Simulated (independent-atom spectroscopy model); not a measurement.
Sm₃AlFeS₇: ion backscattering

Material: Sm₃AlFeS₇, density 4.862 g/cm³ (from a DFT-relaxed cell). Simulated ion backscattering from a thin film (Rutherford cross sections with L'Ecuyer screening, mean atomic weights, no energy loss or resonances); ideal resolution, and atoms about as light as the ion give no peak.

Conditions: 2 MeV ⁴He ions, scattering angle 120°.

| energy (keV) | assignment | relative intensity | kinematic factor | cross section (b/sr) |
| --- | --- | --- | --- | --- |
| 1277 | Al | 1.4 | 0.6384 | 0.379 |
| 1372 | S | 15.4 | 0.6861 | 0.578 |
| 1612 | Fe | 5.9 | 0.8062 | 1.54 |
| 1846 | Sm | 100.0 | 0.9232 | 8.74 |
